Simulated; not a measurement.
Input for the program (plane-wave DFT, PAW):

```yaml
crystal:
  lattice:
    - [5.0020628952, 0.0, 0.0]
    - [0.0, 5.0020628952, 0.0]
    - [0.0, 0.0, 5.0020628952]
  atoms:
    - { symbol: Li, position: [0.0, 0.0, 0.0] }
    - { symbol: "Y", position: [0.5, 0.5, 0.0] }
    - { symbol: "Y", position: [0.5, 0.0, 0.5] }
    - { symbol: "Y", position: [0.0, 0.5, 0.5] }
basis:
  ecutwfc: 420
kpoints:
  mp_grid: { grid: [8, 8, 8] }
hamiltonian:
  xc: pbesol
scf:
  occupations: { method: gaussian, width: 0.1 }
output:
  forces: true
  stress: true
  eigenvalues: true
```

Launched with
```bash
dft run input.yaml --threads 1 --pin off --max-ram 1331MiB --backend cpu --events-out ev --progress --plain --runs-dir out
```

The calculation used an electronic-structure code, DFT PBEsol, scalar-relativistic, plane waves, PAW.

From the run's log, abridged:

```
Pseudopotentials: kind: paw
Pseudopotential: Li, paw, valence charge 3, recommended cutoff 420 eV (normal)
Pseudopotential: Y, paw, valence charge 11, recommended cutoff 420 eV (normal)
Functional definition: PBEsol
Crystal: 4 atoms, lattice volume = 125.155 Å³
Basis set: ecut = 420 eV, 2469 PW (Γ), exchange–correlation on 72×72×72 points (8 copies of the dense FFT grid, shifted against one another)
Bands: 22, of which v1, the nominal top of the filled ones, is band 18 counted from 1 (17 counted from 0)
Symmetry: 48 space group operations
Space group: Pm-3m (ITA 221), of the structure as read, at distance tolerance 5.0e-5 Å
k-points: 35 of 512
Initial density: superposition of atomic densities (neutral atoms: chi_scale 0, normalization atom), corrected by the library's trained network
Initial wavefunctions: pseudopotential atomic-orbital guess
Functional: x = pbesol(κ = 0.804, μ = 0.12345679), c = pbesol(β = 0.046)
SCF iter   1: F=—  HF=-11587.330003 eV  |F-HF|=—  |Δ(HF+E_count)|=         —  Δρ=3.69e-3  dr2=4.19e-2  ethr=1.77e-3  ⟨swp⟩=4.4  Hψ=3304  notcnv=0
SCF iter   2: F=—  HF=-11587.323717 eV  |F-HF|=—  |Δ(HF+E_count)|=   6.29e-3  Δρ=2.15e-3  dr2=1.56e-2  ethr=1.16e-4  ⟨swp⟩=1.0  Hψ=1050  notcnv=0
SCF iter   3: F=—  HF=-11587.320514 eV  |F-HF|=—  |Δ(HF+E_count)|=   3.20e-3  Δρ=3.94e-4  dr2=2.85e-4  ethr=4.32e-5  ⟨swp⟩=2.0  Hψ=916  notcnv=0
SCF iter   4: F=—  HF=-11587.320448 eV  |F-HF|=—  |Δ(HF+E_count)|=   6.56e-5  Δρ=9.98e-5  dr2=1.91e-5  ethr=7.93e-7  ⟨swp⟩=2.7  Hψ=1318  notcnv=0
SCF iter   5: F=—  HF=-11587.320449 eV  |F-HF|=—  |Δ(HF+E_count)|=   2.92e-7  Δρ=2.85e-5  dr2=1.64e-6  ethr=5.31e-8  ⟨swp⟩=2.0  Hψ=893  notcnv=0
SCF iter   6: F=-11587.320448 eV  HF=-11587.320448 eV  |F-HF|=5.74e-9  |Δ(HF+E_count)|=   1.73e-7  Δρ=6.69e-6  dr2=6.60e-8  ethr=2.78e-10  ⟨swp⟩=3.4  Hψ=3193  notcnv=0
SCF 1 converged in 6 iterations: F = -11587.320448 eV  dr2 = 6.60e-8
SCF converged after 6 iterations
Free energy (F): -11587.320448 eV
Harris-Foulkes:  -11587.320448 eV  (|F-HF|=5.74e-9)
Internal energy: -11587.277284 eV  (E = F + TS)
E sigma→0 (E₀):  -11587.298866 eV
Entropy (-TS):   -0.043165 eV (-10.791 meV/atom)
Fermi energy:    7.322878 eV
--- Per-component energies (eV) ---
  E_band       = -506.027282
  E_kinetic    = 931.649818
  E_local      = -2190.726826  (includes V_loc(G=0)·N_el)
  E_nonlocal   = 122.459391
  E_hartree    = 704.683829
  E_xc         = -521.918676
  E_vxc        = -603.189971  (∫ρ·V_xc dr)
  E_paw        = -8339.910737  (= ΣΔE_a)
  E_vpaw       = -175.592742  (= ΣTr[D̂ρ^β])
  E_aug_tail   = 0.000021  (compensation charges beyond the density's cutoff)
  E_ewald      = -2293.960422
  E_core_change = 0.446318  (= ΣΔE_core)
  E_smearing   = -0.043165  (= −TS)
--- Forces (eV/Å), atoms counted from 1 ---
  atom   1  Li     0.00000000     0.00000000     0.00000000
  atom   2  Y      0.00000000     0.00000000     0.00000000
  atom   3  Y      0.00000000     0.00000000     0.00000000
  atom   4  Y      0.00000000     0.00000000     0.00000000
--- Stress (GPa, compression-positive) ---
       -2.827080       0.000000       0.000000
        0.000000      -2.827080       0.000000
        0.000000       0.000000      -2.827080
  P = ⅓ Tr σ = -2.8271 GPa (-28.271 kbar)
--- Band table (eV; the first three rows and the last of 35) ---
  k-point 0: bands = ["-37.7510", "-35.5078", "-35.4314", "-35.4314", "-15.6974", "-15.6974", "-15.6974", "-15.4386", "-15.4386", "-15.4386", "-15.2741", "-15.2741", "-15.2741", "2.8883", "5.5044", "6.6187", "6.6187", "6.9978", "6.9978", "6.9978", "9.1126", "9.1126"]
  k-point 1: bands = ["-37.7510", "-35.5052", "-35.4340", "-35.4314", "-15.6883", "-15.6883", "-15.6833", "-15.4416", "-15.4416", "-15.4398", "-15.2919", "-15.2808", "-15.2808", "3.0080", "5.5799", "6.5030", "6.7449", "7.0419", "7.0419", "7.0424", "8.9306", "8.9306"]
  k-point 2: bands = ["-37.7510", "-35.4981", "-35.4411", "-35.4313", "-15.6638", "-15.6638", "-15.6425", "-15.4513", "-15.4513", "-15.4426", "-15.3417", "-15.2971", "-15.2971", "3.3519", "5.7090", "6.2269", "7.1017", "7.1568", "7.1568", "7.1618", "8.6357", "8.6357"]
  k-point 34: bands = ["-37.7510", "-35.4565", "-35.4565", "-35.4565", "-15.8379", "-15.6640", "-15.6640", "-15.6640", "-15.2971", "-15.2971", "-15.2971", "-15.2815", "-15.2815", "5.7274", "5.8874", "5.8874", "5.8874", "7.7085", "7.7085", "7.7085", "8.0069", "8.8369"]
```

Self-consistency was reached.

Time and hardware: the PBEsol single point behind this (4 atoms in its input) took 5.9 s of wall time on one thread (processor not recorded). The program was a development build.
